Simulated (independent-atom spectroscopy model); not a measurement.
Model calculation of the specular X-ray reflectivity by Parratt recursion with Névot-Croce roughness and Henke factors; no beam divergence or background; θ is the grazing angle of incidence, not 2θ. Photon energy 6930.3 eV (λ = 1.7890 Å).

Question: A film of TiN lies on SiC (density 3.21 g/cm³, roughness 0.74 nm). What thickness, density and surface roughness give this curve?

```tsv
θ (°)	log₁₀ R
0.1	-0.02
0.15	-0.03
0.2	-0.05
0.25	-0.07
0.3	-0.11
0.35	-0.24
0.4	-0.56
0.45	-1.23
0.5	-1.75
0.55	-1.63
0.6	-1.73
0.65	-2.06
0.7	-2.58
0.75	-2.75
0.8	-2.59
0.85	-2.59
0.9	-2.78
0.95	-3.18
1	-3.59
1.05	-3.49
1.1	-3.34
1.15	-3.38
1.2	-3.61
1.25	-4.02
1.3	-4.37
1.35	-4.20
1.4	-4.06
1.45	-4.11
1.5	-4.35
1.55	-4.78
1.6	-5.13
1.65	-4.93
1.7	-4.77
1.75	-4.82
1.8	-5.06
1.85	-5.50
1.9	-5.90
1.95	-5.68
2	-5.51
2.05	-5.55
2.1	-5.78
2.15	-6.23
2.2	-6.71
2.25	-6.48
2.3	-6.28
2.35	-6.30
2.4	-6.53
2.45	-6.98
2.5	-7.56
2.55	-7.34
2.6	-7.10
2.65	-7.10
2.7	-7.31
2.75	-7.76
2.8	-8.45
2.85	-8.27
2.9	-7.97
2.95	-7.95
3	-8.14
3.05	-8.58
```

Answer: The curve was made with thickness 16.6 nm, density 5.15 g/cm³ and roughness 0.79 nm. In a fit the fringe spacing fixes the thickness, the fringe contrast, and the critical angle where the film's is the higher one, the density, and the decay at high angle the roughness. Three successive clear minima on this grid, from 2.2° to 2.8°, give λ/(2Δsin θ) ≈ 17 nm without a refraction correction.
